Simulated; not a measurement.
**Electric field gradients in MgV2PbO2F8**

The cell is a Materials Project structure (computed, not necessarily an observed phase), ions relaxed with PBE at fixed cell.

```cif
data_MgV2PbO2F8
_symmetry_space_group_name_H-M 'P-1'
_symmetry_Int_Tables_number 2
_cell_length_a 5.4710
_cell_length_b 6.6370
_cell_length_c 7.7578
_cell_angle_alpha 104.894
_cell_angle_beta 95.597
_cell_angle_gamma 113.767
loop_
_atom_site_label
_atom_site_type_symbol
_atom_site_symmetry_multiplicity
_atom_site_Wyckoff_symbol
_atom_site_fract_x
_atom_site_fract_y
_atom_site_fract_z
Mg Mg 1 b 0.0000 0.0000 0.5000
V V 2 i 0.3883 0.7093 0.2848
Pb Pb 1 a 0.0000 0.0000 0.0000
O O 2 i 0.2858 0.4361 0.1819
F7 F 2 i 0.2772 0.8337 0.1162
F9 F 2 i 0.7602 0.8943 0.2477
F11 F 2 i 0.6226 0.7941 0.5194
F13 F 2 i 0.1183 0.7448 0.4101
```

One atom of each set is listed.

Computed with an electronic-structure code: DFT, r2SCAN, plane waves and PAW, scalar-relativistic, collinear spin, 500 eV cutoff, Γ-centred 4×4×3 k-points, Fermi–Dirac smearing 0.02 eV. Start moments as typed (μB): 1 on each V, none on the rest.

Conventions: |V_zz| ≥ |V_yy| ≥ |V_xx|, η = (V_xx − V_yy)/V_zz, C_Q = eQV_zz/h.

25Mg: I = 5/2, Q = 199.4 mb; ⁵¹V: I = 7/2, Q = -52.00 mb; O-17: I = 5/2, Q = -25.58 mb. Nuclear quadrupole moments: year-2017 set (Pyykkö).

Task: Which values are expected at the nuclei?

Result: 

```tsv
site	atoms	first shell	V_zz (10²¹ V/m²)	η	C_Q (MHz)
Mg	1	6 F at 2.01–2.03 Å	1.27	0.98	6.14
V	2	1 O at 1.61 Å, 4 F at 1.89–2.00 Å	7.20	0.51	-9.05
Pb	1	4 F at 2.43–2.52 Å, 2 O at 2.58 Å	-14.38	0.38	–
O	2	1 V at 1.61 Å; also 1 Pb at 2.58 Å	-1.22	0.99	0.753
F7	2	1 V at 1.89 Å, 1 Pb at 2.43 Å, angle 153°	9.66	0.25	–
F9	2	1 V at 2.00 Å, 1 Mg at 2.02 Å, angle 102°; also 1 Pb at 2.52 Å	7.19	0.66	–
F11	2	1 V at 1.93 Å, 1 Mg at 2.01 Å, angle 105°	7.52	0.18	–
F13	2	1 V at 1.90 Å, 1 Mg at 2.03 Å, angle 136°	9.62	0.42	–
```

At F7 and F13 V_zz points along the shorter of its two bonds, to V (within 11°) in each case. At V V_zz points along its shortest bond, to O (within 7°).

Pb, F have no stable isotope with a ground-state quadrupole moment in the table, so no C_Q is given.

The largest force is 0.5 eV/Å, so the atoms aren't at the calculated equilibrium and relaxing them would move these values. The program didn't check the stability of this electronic state in full, so a lower one may lie near. Spin–orbit coupling is left out, which by the program's warning shifts gradients at and beside heavy atoms such as Pb by some per cent, and by up to a factor of two. All moments are parallel here, as the start or the cell imposes; many such compounds order antiparallel, where fields and spin densities carried over to other atoms largely cancel. The magnetic order is the one that the run reached from its start moments, not necessarily the measured one. Where η is near 1 the sign of V_zz means little.

Time and hardware: the run behind this (14 atoms in its input) took 4.3 min of wall time on one thread of Arm Neoverse V2, with a peak memory of 1.6 GiB. The command was `dft run input.yaml --threads 1 --pin off --max-ram 3072MiB --backend cpu --events-out ev --progress --plain --runs-dir out`. The host was shared, and the program was a development build.
